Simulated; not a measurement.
GaSb (CsCl type, Pm-3m) at seven volumes, PBE in a plane-wave PAW code, scaled uniformly. One row is withheld.

```json
[
 {"V (Å³/atom)": "21.491", "P (GPa)": "5.71"},
 {"V (Å³/atom)": "22.199", "P (GPa)": "3.30"},
 {"V (Å³/atom)": "22.908", "P (GPa)": "1.38"},
 {"V (Å³/atom)": "23.616", "P (GPa)": "0.00"},
 {"V (Å³/atom)": "24.325", "P (GPa)": "?"},
 {"V (Å³/atom)": "25.033", "P (GPa)": "-2.35"},
 {"V (Å³/atom)": "25.742", "P (GPa)": "-3.36"}
]
```

### Question
Fit a third-order Birch–Murnaghan curve to the shown pressures and predict the withheld one.

### Answer
P = (3/2)B₀(x^(7/2) − x^(5/2))[1 + (3/4)(B′ − 4)(x − 1)] with x = (V₀/V)^(2/3). Least squares on the six rows gives V₀ = 23.571 Å³/atom, B₀ = 47.5 GPa, B′ = 5.49. At V = 24.325, x = 0.9792 and P = -1.37 GPa. The run itself gave -1.18 GPa. The computed pressures don't fall on a smooth curve: their steps from row to row shrink unevenly, and the fit passes through none of them exactly. The miss is of the size of this unevenness. All runs used an 11×11×11 k-mesh and 0.05 eV Gaussian smearing; no denser mesh is shown, so a mesh effect isn't ruled out.

A made-up cell: these elements were put on the sites of a structure type; neither database checked (COD, Materials Project) lists it. It is not the phase usual at ambient conditions (space group No. 216). Symmetry was held in the PBE relaxation; whether a distortion lowers the energy is not shown. Spin–orbit coupling is left out wherever it is not named.

Potentials: the earlier of the program's two PAW sets.
